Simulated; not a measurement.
BiPd: stiffness from a series of strains

```xyz
4
Lattice="4.2300 0.0000 0.0000 -2.1150 3.6633 0.0000 0.0000 0.0000 5.6900" Properties=species:S:1:pos:R:3 pbc="T T T"
Bi    0.0000    2.4422    1.4225
Bi    2.1150    1.2211    4.2675
Pd    0.0000    0.0000    0.0000
Pd    0.0000    0.0000    2.8450
```

Atoms are numbered in the order listed.

The conventional cell has a = 4.230 Å, b = 4.230 Å, c = 5.690 Å, α = 90.00°, β = 90.00°, γ = 120.00°. Bi (atom 1) is surrounded by 6 Pd at 2.83 Å. Pd (atom 3) has 6 Bi at 2.83 Å and 2 Pd at 2.85 Å as nearest neighbours.

The cell is COD entry 9004224, as deposited and not checked against the literature; nothing was relaxed.

Spin polarisation is left out, and whether a magnetic state lies lower isn't shown here.

No spin–orbit coupling, which matters for the heavy atoms here.

Method: DFT, PBEsol, all-electron LAPW, scalar-relativistic.

Numerical set-up: a Γ-centred 9×9×6 k mesh, Fermi–Dirac smearing of 0.03 eV, basis error target 0.5 meV/atom, no spin polarisation.

The strain is applied along the Cartesian axes of the cell as listed (the other components stay zero). Fractional coordinates are held (clamped ions).

σ is the change of stress from the unstrained cell, whose pressure is 0.20 GPa (positive in compression); in σ tension is positive, so slopes are stress–strain coefficients at that pressure. In a metal the k mesh adds noise.

Only quantities that a quadratic follows smoothly over the whole series are listed; rougher ones are left out.

| εxx = εyy | σzz (GPa) | σxx (GPa) |
| --- | --- | --- |
| -0.0200 | -3.93 | -5.19 |
| 0.0000 | 0.00 | 0.00 |
| 0.0100 | 1.70 | 2.14 |
| 0.0200 | 3.15 | 4.07 |

(1) Fit the series and read off the stiffness at zero strain.

(2) One run, at εxx = εyy = -0.0100, is withheld. Predict its row.

Answers

(1) Least-squares fits y = p0 + p1 x + p2 x² to the rows give σzz (GPa): p1 = 177, p2 = -1000; σxx (GPa): p1 = 231, p2 = -1400. So C13 + C23 = 177 GPa and C11 + C12 = 231 GPa, for these axes.

(2) The fits give -1.86, -2.46; the run gave -1.88, -2.43.

Time and hardware: 5 timed runs behind this (inputs of 4 atoms) took 52 s to 4 min of wall time each (median 54 s), on one thread of Arm Neoverse V2 or Intel Xeon 6975P-C (Granite Rapids). Launch command: `dft run input.yaml --threads 1 --pin off --max-ram 4096MiB --backend cpu --events-out ev --progress --plain --runs-dir out`. The hosts were shared, so the times are rough. The program was a development build.
